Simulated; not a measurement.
NaMoO$_{2}$:
```
CELL_PARAMETERS angstrom
      5.02445     0.00000     0.00000
      0.00000     3.20430     0.00000
     -1.91502     0.00000     5.54445
ATOMIC_POSITIONS crystal
  Na 0.50000 0.00000 0.50000
  Mo 0.00000 0.00000 0.00000
  O  0.26798 0.00000 0.78141
  O  0.73202 0.00000 0.21859
  Na 0.00000 0.50000 0.50000
  Mo 0.50000 0.50000 0.00000
  O  0.76798 0.50000 0.78141
  O  0.23202 0.50000 0.21859
```
The run started spin-polarised and ended antiferromagnetic.

Relaxed with r²SCAN. Independent-particle spectrum: no excitons, no local fields, no scissors shift; 0.1 eV broadening; ε₁ of the summed bands alone.

### Question
Tabulate the dielectric function from r²SCAN in a plane-wave PAW code.

### Answer


| E (eV) | ε₁ xx | ε₂ xx | ε₁ yy | ε₂ yy | ε₁ zz | ε₂ zz |
|---|---|---|---|---|---|---|
| 0.0 | 9.78 | 0.00 | 6.84 | 0.00 | 4.13 | 0.00 |
| 0.3 | 9.88 | 0.00 | 6.88 | 0.00 | 4.13 | 0.00 |
| 0.6 | 10.21 | 0.00 | 7.00 | 0.00 | 4.15 | 0.00 |
| 0.9 | 10.87 | 0.00 | 7.25 | 0.00 | 4.17 | 0.00 |
| 1.2 | 12.20 | 0.27 | 7.68 | 0.00 | 4.22 | 0.01 |
| 1.5 | 13.72 | 0.76 | 8.44 | 0.08 | 4.26 | 0.02 |
| 1.8 | 19.95 | 3.52 | 9.97 | 0.24 | 4.33 | 0.02 |
| 2.1 | 20.56 | 10.74 | 14.34 | 3.88 | 4.41 | 0.04 |
| 2.4 | 4.78 | 24.57 | 3.87 | 11.60 | 4.53 | 0.10 |
| 2.7 | -4.16 | 18.42 | 3.78 | 6.47 | 4.61 | 0.15 |
| 3.0 | -5.50 | 8.19 | 1.21 | 6.11 | 4.76 | 0.24 |
| 3.3 | -3.11 | 4.35 | 2.17 | 2.31 | 4.81 | 0.44 |
| 3.6 | -1.60 | 2.70 | 3.30 | 1.95 | 4.77 | 0.51 |
| 3.9 | -0.23 | 1.47 | 4.18 | 1.84 | 4.96 | 0.51 |
| 4.2 | 0.81 | 0.96 | 3.49 | 2.94 | 4.98 | 0.76 |
| 4.5 | 1.96 | 0.57 | 3.63 | 1.50 | 4.96 | 0.89 |
| 4.8 | 2.94 | 0.60 | 4.26 | 1.25 | 5.00 | 0.73 |
| 5.1 | 3.53 | 1.19 | 5.52 | 1.22 | 5.23 | 1.07 |
| 5.4 | 3.71 | 0.81 | 5.06 | 2.23 | 5.31 | 0.90 |
| 5.7 | 4.70 | 0.78 | 6.24 | 2.52 | 5.59 | 1.22 |
| 6.0 | 5.39 | 0.95 | 5.42 | 2.37 | 5.63 | 1.06 |
| 6.3 | 7.33 | 1.32 | 6.75 | 2.19 | 6.31 | 0.92 |
| 6.6 | 8.91 | 4.59 | 7.22 | 3.42 | 7.48 | 1.45 |
| 6.9 | 5.96 | 6.96 | 8.52 | 6.44 | 7.90 | 3.28 |
| 7.2 | 4.54 | 6.82 | 5.82 | 8.20 | 7.91 | 3.96 |
| 7.5 | 5.67 | 7.33 | 3.93 | 8.23 | 8.26 | 5.46 |
| 7.8 | 3.21 | 10.45 | 3.16 | 8.13 | 6.74 | 8.59 |
| 8.1 | -0.12 | 8.74 | 3.59 | 7.93 | 4.23 | 7.16 |
| 8.4 | -1.40 | 6.46 | 1.85 | 10.29 | 3.68 | 7.31 |
| 8.7 | -0.69 | 5.83 | -2.33 | 10.37 | 2.89 | 8.26 |
| 9.0 | -0.96 | 6.29 | -4.56 | 6.11 | 1.36 | 7.56 |
| 9.3 | -3.77 | 5.87 | -2.98 | 3.44 | -0.92 | 8.92 |
| 9.6 | -2.60 | 2.58 | -1.85 | 3.69 | -1.14 | 6.49 |
| 9.9 | -1.80 | 2.36 | -2.38 | 3.02 | -2.18 | 5.50 |
| 10.2 | -1.61 | 2.25 | -2.01 | 2.25 | -2.21 | 4.36 |
| 10.5 | -1.46 | 1.50 | -1.50 | 1.73 | -2.10 | 3.40 |
| 10.8 | -0.80 | 1.31 | -0.99 | 1.59 | -1.78 | 2.60 |
| 11.1 | -0.69 | 1.30 | -1.10 | 1.26 | -1.38 | 2.07 |
| 11.4 | -0.33 | 0.92 | -0.59 | 0.84 | -1.12 | 1.40 |
| 11.7 | 0.10 | 0.92 | -0.11 | 0.70 | -0.38 | 1.04 |
| 12.0 | 0.34 | 0.98 | 0.33 | 0.68 | 0.11 | 1.06 |

### Question
From ε at 1.4 eV (xx: 13.13 + 0.70i), find n, k, the normal reflectivity and the absorption coefficient.

### Answer
n = 3.62, k = 0.097, R = 32 %, α = 2kE/ħc = 14000 cm⁻¹.

With all bands, ε∞ without local fields is 9.98 (xx), 7.03 (yy), 4.33 (zz).

Space group C2/m. The first step of the workflow began from a Materials Project structure, measured or hypothetical; the Crystallography Open Database copy checked does not list it. Whether it is the stable phase at ambient conditions was not checked. The cell was relaxed with r²SCAN under the symmetry of its start, as lowered by the spin order; whether a distortion lowers the energy is not shown. Spin order of the final state: antiferromagnetic, chosen from 4 collinear starts compared on coarse meshes (ties went to the first, and starts can fall back to one state), not a proven ground state. Other orbital occupations within this spin state were not tried. No Hubbard U is applied. Spin–orbit coupling is left out wherever it is not named.

Potentials: the later of the program's two PAW sets.
